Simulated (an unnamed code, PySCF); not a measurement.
A molecule has these computed properties:

mean static polarisability (CAM-B3LYP/def2-TZVPD, PySCF; gas phase, geometry PBE-D3(BJ)/def2-SVP): 40.6 bohr³
orbital gap (PBE/def2-TZVPD, PySCF; gas phase, geometry B3LYP-D3(BJ)/def2-SVP): 5.97 eV
dipole moment (ωB97X/def2-TZVPD, PySCF; gas phase, geometry B3LYP-D3(BJ)/def2-SVP): 5.35 D
atomisation energy De (RI-MP2/CBS(def2-TZVPPD,def2-QZVPPD)+[CCSD(T)-MP2]/def2-TZVPPD, the unnamed code; geometry B3LYP-D3(BJ)/def2-TZVP (unnamed code). Frozen core, no spin-orbit coupling): 1257.1 kJ/mol
mean static polarisability (ωB97X/def2-TZVPD, PySCF; gas phase, geometry B3LYP-D3(BJ)/def2-SVP): 40.3 bohr³
dipole moment (PBE/def2-TZVPD, PySCF; gas phase, geometry PBE-D3(BJ)/def2-SVP): 4.97 D
mean static polarisability (PBE/def2-TZVPD, PySCF; gas phase, geometry B3LYP-D3(BJ)/def2-SVP): 43.1 bohr³
dipole moment (CAM-B3LYP/def2-TZVPD, PySCF; gas phase, geometry PBE-D3(BJ)/def2-SVP): 5.43 D
highest occupied level (PBE/def2-TZVPD, PySCF; gas phase, geometry B3LYP-D3(BJ)/def2-SVP): -8.71 eV

### Question
Which substance is it?
A. C2H6Bi (SMILES [CH3][Bi][CH3], multiplicity 2)
B. BiF3 (SMILES [F][Bi]([F])[F])
C. BiF2+ (SMILES [F][Bi+][F])
D. F2Ga (SMILES [F][Ga][F], multiplicity 2)

### Answer
B, BiF3 (SMILES [F][Bi]([F])[F]). The others differ: F2Ga (SMILES [F][Ga][F], multiplicity 2) has dipole moment 2.34 D (PBE/def2-TZVPD, PySCF; gas phase, geometry r2SCAN-D4/def2-TZVP) and mean static polarisability 32.8 bohr³ (PBE/def2-TZVPD, PySCF; gas phase, geometry r2SCAN-D4/def2-TZVP); C2H6Bi (SMILES [CH3][Bi][CH3], multiplicity 2) has dipole moment 0.05 D (PBE/def2-TZVPD, PySCF; gas phase, geometry B3LYP-D3(BJ)/def2-SVP) and mean static polarisability 83.9 bohr³ (PBE/def2-TZVPD, PySCF); BiF2+ (SMILES [F][Bi+][F]) has highest occupied level -15.54 eV (PBE/def2-TZVPD, PySCF; gas phase, geometry PBE0-D3(BJ)/def2-TZVP) and orbital gap 4.16 eV (PBE/def2-TZVPD, PySCF; gas phase, geometry PBE0-D3(BJ)/def2-TZVP).
